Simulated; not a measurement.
Raman lines of transverse zone-centre modes from DFT-LDA with PAW potentials:

| ω (cm⁻¹) | relative intensity |
|---|---|
| 271 | 66 |
| 312 | 0.8 |
| 518 | 0.7 |
| 891 | 100 |

Problem. Which compound is it?
A. HfO2, fluorite
B. CoSi2, fluorite or antifluorite type
C. SiGeO3, P4mm (Si on 1b, Ge on 1a, O on 2c, O on 1b)
D. Ge, diamond

Solution. C, SiGeO3, P4mm (Si on 1b, Ge on 1a, O on 2c, O on 1b)

The start of the workflow was typed in or built on a structure type; neither database checked (COD, Materials Project) lists it. Its standing as an ambient phase is unchecked. The LDA relaxation kept the symmetry of its start. At this level the phase is dynamically unstable (imaginary phonons). A crystal of weakly bound units computed without a dispersion correction: the cell and the soft elastic constants depend strongly on that.

Potentials: the earlier of the program's two PAW sets. The files were generated under PBE; for other functionals the program regenerates the frozen cores, and for LDA and PBEsol the local potential too.
